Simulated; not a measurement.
Task: Free-standing sheets of FGe2, diamond (111) sheet of 2 bilayers layer and Mo2CCl2, M2XT2 MXene (fcc sites)-type layer are relaxed with the unnamed program at the r²SCAN+D4 level (PAW), and their levels computed with HSE06. Aligned at the vacuum level, what band offsets and what type of junction result?

Result: FGe2: VBM -7.58, CBM -6.70 eV; Mo2CCl2: VBM -4.83, CBM -4.14 eV. Valence offset 2.74 eV (Mo2CCl2 higher), conduction offset 2.56 eV (FGe2 lower): type III (broken gap).

Mismatch of the primitive lattice constants: 4.062 against 3.349 Å, 21.3 %.

Natural alignment of Kohn–Sham levels: no interface dipole, strain or quasiparticle shift.

All cells were relaxed under the symmetry of their starts (and spin orders); stability against distortions was not tested throughout. Rows with no word on spin ran without spin polarisation. Spin–orbit coupling is left out wherever it is not named. Constructed layers (a layer type filled with these elements): FGe2, diamond (111) sheet of 2 bilayers layer; Mo2CCl2, M2XT2 MXene (fcc sites)-type layer.

Potentials: the later of the program's two PAW sets.
